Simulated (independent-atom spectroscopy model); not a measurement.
Calculated: angle-resolved photoelectron peak ratio of a uniform film on a substrate, with effective attenuation lengths from TPP-2M inelastic mean free paths (nominal band gaps) corrected for elastic scattering by the single-scattering albedo, Dirac-Hartree-Slater cross sections, magic-angle geometry in the dipole approximation. Angles are from the surface normal. Film Al₂O₃ (3.77 g/cm³) on SiC (3.21 g/cm³), photon energy 9251.7 eV, peaks Al 1s (film) and Si 1s (substrate).

Attenuation lengths: 12.9 nm for the film peak in the film, 12.5 nm for the substrate peak in the film and 11.2 nm in the substrate.

Q: The model is R = R∞·[1 − exp(−d/(L_f cos θ))]/exp(−d/(L_s cos θ)), with L_f and L_s the lengths of the film and substrate peaks in the film, and R∞ = 0.7945 the ratio of the two bulk signals. How thick is the film?

```
emission angle (°)  film/substrate ratio
                 0                 0.202
                10                 0.205
                20                 0.216
                30                 0.237
                40                 0.274
                45                 0.300
                50                 0.336
                55                 0.386
```

A: d = 2.9 nm. At normal emission 1 − exp(−d/L_f) = 0.201 and exp(−d/L_s) = 0.793, which gives R ≈ 0.202.
